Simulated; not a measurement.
An input:

Input:
```yaml
crystal:
  lattice:
    - [3.5633648799, 0.0, 0.0]
    - [-1.78168244, 3.085964509, 0.0]
    - [0.0, 0.0, 14.7327058296]
  atoms:
    - { symbol: Te, position: [0.3333333333, 0.6666666667, 0.6285278129] }
    - { symbol: Te, position: [0.6666666667, 0.3333333333, 0.3714721871] }
    - { symbol: Te, position: [0.6666666667, 0.3333333333, 0.1285278129] }
    - { symbol: Te, position: [0.3333333333, 0.6666666667, 0.8714721871] }
    - { symbol: Mo, position: [0.3333333333, 0.6666666667, 0.25] }
    - { symbol: Mo, position: [0.6666666667, 0.3333333333, 0.75] }
kpoints:
  mp_grid: { grid: [9, 9, 2] }
hamiltonian:
  xc: r2scan
  pseudopotentials: { kind: paw }
scf:
  occupations: { method: gaussian, width: 0.01 }
relax:
  f_tol: 0.01
  max_steps: 60
  cell: { stress_tol: 0.008 }
output: { eigenvalues: true }
```

How many symmetry operations and irreducible k-points will the run report?

24 operations, 24 of 162 k-points.

With a cutoff of 500 eV, how many plane waves at Γ?

4145.

It took around 70 core-seconds (rough) on shared server cores.

Space group P6_3/mmc. The cell was relaxed with r²SCAN under the symmetry of its start. The run is not spin-polarised. A crystal of weakly bound layers computed without a dispersion correction: the cell and the soft elastic constants depend strongly on that. Scalar-relativistic: spin–orbit coupling is off unless named, which matters more the heavier the elements.

Potentials: the later of the program's two PAW sets.

The program is a plane-wave DFT code.
